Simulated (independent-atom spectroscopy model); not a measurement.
# Data sheet for TlAsPd₅ from an independent-atom model

Density 11.619 g/cm³ (from a DFT-relaxed cell); formula mass 811 g/mol; mass fractions Tl 25.2 %, As 9.2 %, Pd 65.6 %.

**Ion backscattering.** Calculated for a thin film: kinematic factor at the mean atomic weight, Rutherford cross section in the laboratory frame with L'Ecuyer screening, area = atoms × cross section. Energy loss, isotope splitting and nuclear resonances are left out, resolution is ideal, and atoms about as light as the ion give no peak.

Conditions: 0.2 MeV ¹H ions, scattering angle 170°.

| energy (keV) | assignment | relative intensity | kinematic factor | cross section (b/sr) |
| --- | --- | --- | --- | --- |
| 189.6 | As | 10.4 | 0.9480 | 34.9 |
| 192.6 | Pd | 100.0 | 0.9631 | 66.8 |
| 196.1 | Tl | 59.1 | 0.9806 | 197 |

**Neutron scattering length density.** Calculated from tabulated bound coherent scattering lengths (real part) and cross sections, with absorption scaled as 1/v; nuclear scattering only.

Wavelength 1.798 Å.

```
Scattering length density                                : 3.87 × 10⁻⁶ Å⁻²
Critical q                                               : 0.0140 Å⁻¹
Absorption coefficient                                   : 0.366 cm⁻¹
Incoherent coefficient                                   : 0.00634 cm⁻¹
N × coherent cross section (no crystal structure)        : 0.320 cm⁻¹
1/e length, absorption and incoherent                    : 26.9 mm
X-ray scattering length density at Cu Kα (rₑNΣf₁, Henke) : 82.7 × 10⁻⁶ Å⁻²
```
